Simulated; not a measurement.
Input for the program (plane-wave DFT, PAW):

```yaml
crystal:
  lattice:
    - [-2.0084655155, 2.0084655155, 3.457962037]
    - [2.0084655155, -2.0084655155, 3.457962037]
    - [2.0084655155, 2.0084655155, -3.457962037]
  atoms:
    - { symbol: Li, position: [0.75, 0.25, 0.5] }
    - { symbol: Li, position: [0.25, 0.75, 0.5] }
    - { symbol: Li, position: [0.5, 0.5, 0.0] }
    - { symbol: Cu, position: [0.0, 0.0, 0.0] }
basis:
  ecutwfc: 500
kpoints:
  mp_grid: { grid: [14, 14, 14] }
hamiltonian:
  xc: r2scan
scf:
  occupations: { method: gaussian, width: 0.1 }
output:
  forces: true
  stress: true
  eigenvalues: true
```

It can be run as
```bash
dft run input.yaml --threads 1 --pin off --backend cpu --events-out ev --progress --plain --runs-dir out  # memory cap (--max-ram) not shown
```

All numbers below come from DFT r2SCAN, scalar-relativistic, plane waves, PAW.

Abridged output:

```
Pseudopotentials: kind: paw
Pseudopotential: Li, paw, valence charge 3, recommended cutoff 500 eV (meta_gga)
Pseudopotential: Cu, paw, valence charge 19, recommended cutoff 500 eV (meta_gga)
Functional definition: r2SCAN
Crystal: 4 atoms, lattice volume = 55.797 Å³
Basis set: ecut = 500 eV, 1445 PW (Γ), exchange–correlation on 144×144×144 points (64 copies of the dense FFT grid, shifted against one another)
Bands: 18, of which v1, the nominal top of the filled ones, is band 14 counted from 1 (13 counted from 0)
Symmetry: 16 space group operations
Space group: I4/mmm (ITA 139), of the structure as read, at distance tolerance 3.8e-5 Å
k-points: 244 of 2744
Initial density: superposition of atomic densities (neutral atoms: chi_scale 0, normalization atom), corrected by the library's trained network
Initial wavefunctions: pseudopotential atomic-orbital guess
Functional: x = r2scan, c = r2scan; τ floored in thin density (d = 2e-4 eV/Å³)
SCF iter   1: F=—  HF=-7246.382192 eV  |F-HF|=—  |Δ(HF+E_count)|=         —  Δρ=2.19e-2  dr2=1.93e-1  dr2_τ=5.06e-3  ethr=1.77e-3  ⟨swp⟩=3.3  Hψ=17589  notcnv=0
SCF iter   2: F=—  HF=-7246.392823 eV  |F-HF|=—  |Δ(HF+E_count)|=   1.06e-2  Δρ=1.73e-2  dr2=8.49e-2  dr2_τ=1.05e-3  ethr=6.90e-4  ⟨swp⟩=2.0  Hψ=8771  notcnv=0  defer=45
SCF iter   3: F=—  HF=-7246.367276 eV  |F-HF|=—  |Δ(HF+E_count)|=   2.55e-2  Δρ=4.40e-3  dr2=1.31e-2  dr2_τ=4.10e-5  ethr=3.03e-4  ⟨swp⟩=2.0  Hψ=6816  notcnv=0  defer=45
SCF iter   4: F=—  HF=-7246.364813 eV  |F-HF|=—  |Δ(HF+E_count)|=   2.46e-3  Δρ=1.31e-3  dr2=7.20e-4  dr2_τ=8.77e-6  ethr=4.66e-5  ⟨swp⟩=1.0  Hψ=6350  notcnv=0  defer=45
SCF iter   5: F=—  HF=-7246.365088 eV  |F-HF|=—  |Δ(HF+E_count)|=   2.76e-4  Δρ=4.35e-4  dr2=2.61e-4  dr2_τ=1.71e-6  ethr=2.57e-6  ⟨swp⟩=2.0  Hψ=5607  notcnv=0  defer=45
SCF iter   6: F=—  HF=-7246.365133 eV  |F-HF|=—  |Δ(HF+E_count)|=   4.44e-5  Δρ=4.19e-4  dr2=1.11e-4  dr2_τ=3.00e-7  ethr=9.30e-7  ⟨swp⟩=2.1  Hψ=6301  notcnv=0  defer=45
SCF iter   7: F=—  HF=-7246.365125 eV  |F-HF|=—  |Δ(HF+E_count)|=   7.42e-6  Δρ=2.32e-5  dr2=4.28e-7  dr2_τ=7.54e-9  ethr=3.97e-7  ⟨swp⟩=2.0  Hψ=5954  notcnv=0  defer=45
SCF iter   8: F=—  HF=-7246.365123 eV  |F-HF|=—  |Δ(HF+E_count)|=   2.76e-6  Δρ=1.13e-5  dr2=8.89e-8  dr2_τ=5.00e-10  ethr=3.57e-10  ⟨swp⟩=5.5  Hψ=18656  notcnv=0
SCF iter   9: F=-7246.365123 eV  HF=-7246.365123 eV  |F-HF|=1.10e-9  |Δ(HF+E_count)|=   9.08e-9  Δρ=2.17e-6  dr2=4.74e-9  dr2_τ=2.11e-11  ethr=3.18e-10  ⟨swp⟩=2.0  Hψ=15529  notcnv=0
SCF 1 converged in 9 iterations: F = -7246.365123 eV  dr2 = 4.74e-9
SCF converged after 9 iterations
Free energy (F): -7246.365123 eV
Harris-Foulkes:  -7246.365123 eV  (|F-HF|=1.10e-9)
Internal energy: -7246.358167 eV  (E = F + TS)
E sigma→0 (E₀):  -7246.361645 eV
Entropy (-TS):   -0.006956 eV (-1.739 meV/atom)
Fermi energy:    5.095727 eV
--- Per-component energies (eV) ---
  E_band       = -843.042242
  E_kinetic    = 367.190323
  E_local      = -6230.403504  (includes V_loc(G=0)·N_el)
  E_nonlocal   = 296.517530
  E_hartree    = 2710.493355
  E_xc         = -113.338598
  E_vxc        = -167.765389  (∫ρ·V_xc dr)
  E_paw        = -1745.240815  (= ΣΔE_a)
  E_vpaw       = -541.783468  (= ΣTr[D̂ρ^β])
  E_aug_tail   = -0.000189  (compensation charges beyond the density's cutoff)
  E_vtau       = 12.213231  (kinetic-family band-sum trace: ∫τ·v_τ [+ j·A + Jᵃ·Aᵃ] dr)
  E_ewald      = -2531.275162
  E_core_change = -0.301108  (= ΣΔE_core)
  E_smearing   = -0.006956  (= −TS)
--- Forces (eV/Å), atoms counted from 1 ---
  atom   1  Li     0.00000000     0.00000000     0.00000000
  atom   2  Li     0.00000000     0.00000000     0.00000000
  atom   3  Li     0.00000000     0.00000000     0.00000000
  atom   4  Cu     0.00000000     0.00000000     0.00000000
--- Stress (GPa, compression-positive) ---
        2.471274       0.000000       0.000000
        0.000000       2.471274       0.000000
        0.000000       0.000000       2.459989
  P = ⅓ Tr σ = 2.4675 GPa (24.675 kbar)
--- Band table (eV; the first three rows and the last of 244) ---
  k-point 0: bands = ["-111.1271", "-66.9560", "-66.9477", "-66.9477", "-42.5194", "-42.1814", "-42.1541", "-0.6199", "2.2255", "2.3071", "2.3071", "2.4179", "2.5272", "9.2834", "9.5491", "9.5491", "10.2608", "10.4714"]
  k-point 1: bands = ["-111.1271", "-66.9560", "-66.9477", "-66.9477", "-42.5191", "-42.1808", "-42.1548", "-0.5437", "2.2355", "2.3058", "2.3072", "2.4202", "2.5139", "8.8490", "8.9434", "9.4346", "9.4934", "10.4894"]
  k-point 2: bands = ["-111.1271", "-66.9560", "-66.9477", "-66.9477", "-42.5182", "-42.1794", "-42.1569", "-0.3158", "2.2667", "2.3019", "2.3103", "2.4179", "2.4877", "7.8037", "7.8275", "9.1313", "9.8010", "10.5389"]
  k-point 243: bands = ["-111.1271", "-66.9561", "-66.9477", "-66.9477", "-42.5141", "-42.1845", "-42.1557", "1.0476", "2.2647", "2.5206", "2.5206", "2.5600", "2.6826", "3.0145", "6.2517", "6.2517", "10.2496", "12.0570"]
```

Self-consistency was reached.

The r2SCAN single point behind this (4 atoms in its input) needed 20 s of wall time on one thread (processor not recorded). The program was a development build.
